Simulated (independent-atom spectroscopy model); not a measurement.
X-ray reflectivity of NbN / MgO

Model calculation of the specular X-ray reflectivity by Parratt recursion with Névot-Croce roughness and Henke factors; no beam divergence or background; θ is the grazing angle of incidence, not 2θ. Photon energy 8047.8 eV; layers from the top.

```csv
layer,density (g/cm³),thickness (nm),roughness of its top (nm)
NbN,7.48,7.24,0.28
MgO,3.58,substrate,0.8
```

(θ (°), log₁₀ R): (0.100, -0.01), (0.150, -0.02), (0.200, -0.03), (0.250, -0.05), (0.300, -0.19), (0.350, -0.36), (0.400, -0.56), (0.450, -0.79), (0.500, -1.07), (0.550, -1.40), (0.600, -1.78), (0.650, -2.20), (0.700, -2.57), (0.750, -2.67), (0.800, -2.60), (0.850, -2.54), (0.900, -2.54), (0.950, -2.59), (1.000, -2.69), (1.050, -2.83), (1.100, -3.00), (1.150, -3.19), (1.200, -3.39), (1.250, -3.54), (1.300, -3.61), (1.350, -3.62), (1.400, -3.62), (1.450, -3.62), (1.500, -3.65), (1.550, -3.70), (1.600, -3.78), (1.650, -3.87), (1.700, -3.97), (1.750, -4.08), (1.800, -4.17), (1.850, -4.25), (1.900, -4.30), (1.950, -4.34), (2.000, -4.37), (2.050, -4.41)

The reflectivity stays below one half from 0.35° on. Away from its ends the grid shows 1 minimum deeper than 0.02 in log₁₀ R, and log₁₀ R is -4.4 at 2.05°.
